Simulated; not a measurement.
# Calculated with an electronic-structure code: FeBrO, settings compared

Run with:

```bash
dft run input.yaml --threads 1 --pin off --max-ram 2560MiB --backend cpu --events-out ev --progress --plain --runs-dir out
```

Input:

```yaml
crystal:
  lattice:
    - [3.921622, 0.0, 0.0]
    - [0.0, 8.213619, 0.0]
    - [0.0, 0.0, 3.425713]
  atoms:
    - { symbol: Fe, position: [0.25, 0.11568, 0.75] }
    - { symbol: Fe, position: [0.75, 0.88432, 0.25] }
    - { symbol: Br, position: [0.25, 0.33003, 0.25] }
    - { symbol: Br, position: [0.75, 0.66997, 0.75] }
    - { symbol: O, position: [0.25, 0.95168, 0.25] }
    - { symbol: O, position: [0.75, 0.04832, 0.75] }
  symmetry: { tolerance: 0.0003 }
kpoints:
  mp_grid: { grid: [5, 3, 5], shift: [0, 0, 0] }
magnetization:
  spin_polarized: false
scf:
  occupations: { method: fermi_dirac, width: 0.0142 }
hamiltonian:
  pseudopotentials: { kind: paw }
  xc: r2scan
basis:
  ecutwfc: 500
output:
  forces: true
  stress: true
  eigenvalues: true
relax:
  max_steps: 40
  cell: {}
```

Origin of the cell: a known structure type with other elements, at an estimated volume, so it need not be a known compound.

Output of this run (shortened):

```
Pseudopotentials: kind: paw
Pseudopotential: Fe, paw, valence charge 16, recommended cutoff 500 eV (meta_gga), Fe.paw
Pseudopotential: Br, paw, valence charge 7, recommended cutoff 500 eV (meta_gga), Br.paw
Pseudopotential: O, paw, valence charge 6, recommended cutoff 500 eV (meta_gga), O.paw
Functional definition: r2SCAN
  exchange = r2scan_x(k0 = k0, k1 = k1, a1 = a1)
  correlation = r2scan_c
Crystal: 6 atoms, lattice volume = 110.345 Å³
Basis set: ecut = 500 eV, 2795 PW (Γ), exchange–correlation on 120×240×100 points (64 copies of the dense FFT grid, shifted against one another)
Bands: 35, of which v1, the nominal top of the filled ones, is band 29 counted from 1 (28 counted from 0)
Symmetry: 8 space group operations
[… 11 lines left out …]
Initial density: superposition of atomic densities (neutral atoms: chi_scale 0, normalization atom), corrected by the library's trained network
Functional: x = r2scan, c = r2scan; τ floored in thin density (d = 2e-4 eV/Å³)
SCF iter   1: F=—  HF=-15692.290270 eV  Δρ=3.19e-2  dr2=8.01e-1  dr2_τ=2.32e-1
SCF iter   2: F=—  HF=-15692.493039 eV  Δρ=3.15e-2  dr2=4.23e-1  dr2_τ=1.72e-2  defer=18
SCF iter   3: F=—  HF=-15692.479360 eV  Δρ=2.65e-2  dr2=3.69e-1  dr2_τ=9.95e-3  defer=18
SCF iter   4: F=—  HF=-15692.429724 eV  Δρ=1.22e-2  dr2=9.45e-2  dr2_τ=3.71e-3  defer=18
SCF iter   5: F=—  HF=-15692.421261 eV  Δρ=1.91e-3  dr2=3.79e-3  dr2_τ=2.66e-4  defer=18
SCF iter   6: F=—  HF=-15692.421353 eV  Δρ=1.36e-3  dr2=1.30e-3  dr2_τ=2.93e-5  defer=18
SCF iter   7: F=—  HF=-15692.421282 eV  Δρ=5.28e-4  dr2=4.57e-4  dr2_τ=4.96e-6  defer=18
SCF iter   8: F=—  HF=-15692.421266 eV  Δρ=2.72e-4  dr2=8.15e-5  dr2_τ=2.25e-6  defer=18
SCF iter   9: F=—  HF=-15692.421248 eV  Δρ=6.48e-5  dr2=8.22e-6  dr2_τ=1.11e-7  defer=18
SCF iter  10: F=—  HF=-15692.421247 eV  Δρ=2.10e-5  dr2=3.04e-7  dr2_τ=9.70e-9  defer=18
SCF iter  11: F=-15692.421247 eV  HF=-15692.421247 eV  Δρ=8.07e-6  dr2=4.50e-8  dr2_τ=1.41e-9
relax step   1: F+E_penalty+E_count = -15692.421247 eV  Δ(F+E_penalty+E_count) = +0.000e0 eV  max|allowed force component| = 1.457e0 eV/Å  Δτ_max = 0.0000 Å  P = -16.512 GPa  Ω = 110.345 Å³ […]
relax step   2: F+E_penalty+E_count = -15693.615678 eV  Δ(F+E_penalty+E_count) = -1.194e0 eV  max|allowed force component| = 1.072e0 eV/Å  Δτ_max = 0.1925 Å  P = -6.207 GPa  Ω = 102.450 Å³  e […]
relax step   3: F+E_penalty+E_count = -15693.771781 eV  Δ(F+E_penalty+E_count) = -1.561e-1 eV  max|allowed force component| = 2.800e-1 eV/Å  Δτ_max = 0.0411 Å  P = +5.185 GPa  Ω = 93.522 Å³ […]
relax step   4: F+E_penalty+E_count = -15693.818862 eV  Δ(F+E_penalty+E_count) = -4.708e-2 eV  max|allowed force component| = 4.461e-1 eV/Å  Δτ_max = 0.0357 Å  P = -0.440 GPa  Ω = 98.717 Å³ […]
relax step   5: F+E_penalty+E_count = -15693.826634 eV  Δ(F+E_penalty+E_count) = -7.772e-3 eV  max|allowed force component| = 3.052e-1 eV/Å  Δτ_max = 0.0402 Å  P = -0.279 GPa  Ω = 98.382 Å³ […]
relax step   6: F+E_penalty+E_count = -15693.836465 eV  Δ(F+E_penalty+E_count) = -9.831e-3 eV  max|allowed force component| = 3.513e-2 eV/Å  Δτ_max = 0.0198 Å  P = +0.002 GPa  Ω = 98.096 Å³ […]
relax step   7: F+E_penalty+E_count = -15693.836846 eV  Δ(F+E_penalty+E_count) = -3.810e-4 eV  max|allowed force component| = 2.666e-2 eV/Å  Δτ_max = 0.0043 Å  P = -0.073 GPa  Ω = 98.018 Å³ […]
relax step   8: F+E_penalty+E_count = -15693.836891 eV  Δ(F+E_penalty+E_count) = -4.502e-5 eV  max|allowed force component| = 1.206e-2 eV/Å  Δτ_max = 0.0036 Å  P = +0.015 GPa  Ω = 98.087 Å³ […]
relax step   9: F+E_penalty+E_count = -15693.836911 eV  Δ(F+E_penalty+E_count) = -2.021e-5 eV  max|allowed force component| = 1.802e-3 eV/Å  Δτ_max = 0.0011 Å  P = +0.005 GPa  Ω = 98.078 Å³ […]
relax step  10: F+E_penalty+E_count = -15693.830417 eV  Δ(F+E_penalty+E_count) = +6.494e-3 eV  max|allowed force component| = 1.795e-3 eV/Å  Δτ_max = 0.0000 Å  P = -0.003 GPa  Ω = 98.078 Å³  stress off target by 1.12e-2 GPa […]
SCF 10 converged in 9 iterations: F = -15693.830417 eV  dr2 = 2.00e-11
basis re-selected at this cell: Δ(F+E_penalty+E_count) = +6.494e-3 eV, ΔP = -0.007 GPa vs the last step (what re-selecting the basis moved, of the pressure what is left beyond the Pulay corre […]
SCF converged after 9 iterations
Free energy (F): -15693.830417 eV
Harris-Foulkes:  -15693.830417 eV  (|F-HF|=1.09e-11)
Internal energy: -15693.825097 eV  (E = F + TS)
E sigma→0 (E₀):  -15693.827757 eV
Entropy (-TS):   -0.005320 eV (-0.887 meV/atom)
Fermi energy:    7.215009 eV
--- Per-component energies (eV) ---
  E_band       = -853.001956
  E_kinetic    = 1317.525338
  E_local      = -12700.634501  (includes V_loc(G=0)·N_el)
  E_nonlocal   = 680.244576
  E_hartree    = 5650.256943
  E_xc         = -872.518482
  E_vxc        = -771.478555  (∫ρ·V_xc dr)
  E_paw        = -7612.579848  (= ΣΔE_a)
  E_vpaw       = -726.915076  (= ΣTr[D̂ρ^β])
  E_aug_tail   = 0.002645  (compensation charges beyond the density's cutoff)
  E_vtau       = 47.739663  (kinetic-family band-sum trace: ∫τ·v_τ [+ j·A + Jᵃ·Aᵃ] dr)
  E_ewald      = -2155.162550
  E_core_change = -0.959219  (= ΣΔE_core)
  E_smearing   = -0.005320  (= −TS)
  Σ components = -15693.830417   (vs F -15693.830417, Δ=0.00e0)
--- Forces (eV/Å), atoms counted from 1 ---
  atom   1  Fe    -0.000000     0.001795     0.000000
  atom   2  Fe     0.000000    -0.001795    -0.000000
  atom   3  Br    -0.000000     0.000727    -0.000000
  atom   4  Br     0.000000    -0.000727     0.000000
  atom   5  O     -0.000000     0.000097    -0.000000
  atom   6  O      0.000000    -0.000097     0.000000
  max |Σ_I F_I| component: 0.0 eV/Å
--- Stress (GPa, compression-positive) ---
       -0.008070      -0.000000       0.000000
       -0.000000       0.010865      -0.000000
        0.000000      -0.000000      -0.011225
  P = ⅓ Tr σ = -0.0028 GPa (-0.028 kbar)
--- Relaxed structure (9 steps of the walk, 9 accepted, 1 SCFs on fresh bases) ---
  F+E_penalty+E_count = -15693.830417 eV   max|allowed force component| = 1.795e-3 eV/Å   (the final SCF, on the basis selected at the relaxed cell)
  cell:  # Å, volume = 98.0781 Å³
    - [3.653377, 0.0, 0.0]
    - [0.0, 8.325890, 0.0]
    - [0.0, 0.0, 3.224384]
  atoms:
    - { symbol: Fe, position: [0.25, 0.097799, 0.750000] }
    - { symbol: Fe, position: [0.750000, 0.902201, 0.250000] }
    - { symbol: Br, position: [0.25, 0.305799, 0.250000] }
    - { symbol: Br, position: [0.750000, 0.694201, 0.750000] }
    - { symbol: O, position: [0.25, 0.958071, 0.250000] }
    - { symbol: O, position: [0.750000, 0.041929, 0.750000] }
```

The same input was run again with these changes:

1. `scf.mixing.preconditioner` default → kerker; `hamiltonian.dispersion` default → d3bjatm; `kpoints.mp_grid.grid` [5, 3, 5] → [4, 2, 4]
2. `scf.mixing.algorithm` default → anderson; `scf.mixing.beta` default → 0.3; `scf.mixing.ndim` default → 16; `hamiltonian.hubbard` default → { sites: [{ species: Fe, l: d, u_eff: 4.0 }], double_counting: amf }
3. `scf.mixing.algorithm` default → msr1; `scf.mixing.beta` default → 0.5; `relax.f_tol` default → 0.001; `relax.max_displacement` default → 0.05

```tsv
run	end	SCF iterations	volume (Å³/atom)	max force component (eV/Å)	moment (μB)	ΔE(σ→0) (meV/atom)
base	converged	82	16.35	0.002	–	0
1	converged	95	15.84	0.000	–	–
2	converged	186	16.78	0.002	–	–
3	converged	107	16.35	0.000	–	0.00
```

Energies are compared only where functional, datasets, charge and starting cell are the same.

Not properties of the system: run 1 (too coarse or loose: `kpoints.mp_grid.grid` = [4, 2, 4]).

Caveats of the base run: no spin polarisation, so a magnetic state may lie lower; the k mesh is coarse if the cell is a metal; the relaxation held the start's symmetry, so the end may be a saddle point.

Run 1: the relaxed geometry lies near a switch of the dispersion coefficients.

The base run ran for 120 s on 1 thread of Arm Neoverse V2, on a shared host, peak memory 0.6 GiB, from the program's own first density.
